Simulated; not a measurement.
Mg$_{2}$Ge in space group Pn-3m (No. 224; Mg on 4c, Ge on 2a) at seven volumes, plane-wave PAW HSE06, scaled uniformly. One row is withheld.

```csv
V (Å³/atom),P (GPa),gap on the k-mesh (eV)
30.123,3.10,0.45
31.116,1.91,0.39
32.110,0.89,0.33
33.103,0.00,0.28
34.096,-0.76,0.22
35.089,?,?
36.082,-1.98,0.12
```

Fit the shown pressures and predict the withheld one.

P = (3/2)B₀(x^(7/2) − x^(5/2))[1 + (3/4)(B′ − 4)(x − 1)] with x = (V₀/V)^(2/3). Least squares on the six rows gives V₀ = 33.107 Å³/atom, B₀ = 27.3 GPa, B′ = 3.93. At V = 35.089, x = 0.9620 and P = -1.42 GPa. The run itself gave -1.41 GPa.

Do the same for the gap.

A parabola in y = ln(V/V₀) gives E_g = 0.28 + (-1.8)y + (0)y² eV; at y = 0.0581 that is 0.17 eV. The run gave 0.17 eV.

The cell is a constructed one: a structure type filled with these elements; neither database checked (COD, Materials Project) lists it. COD files the formula under space group No. 225, so this cell is another polymorph or a model. Whether it is the stable phase at ambient conditions was not checked. Symmetry was held in the HSE06 relaxation; whether a distortion lowers the energy is not shown. Spin–orbit coupling is left out wherever it is not named.

Potentials: the later of the program's two PAW sets.
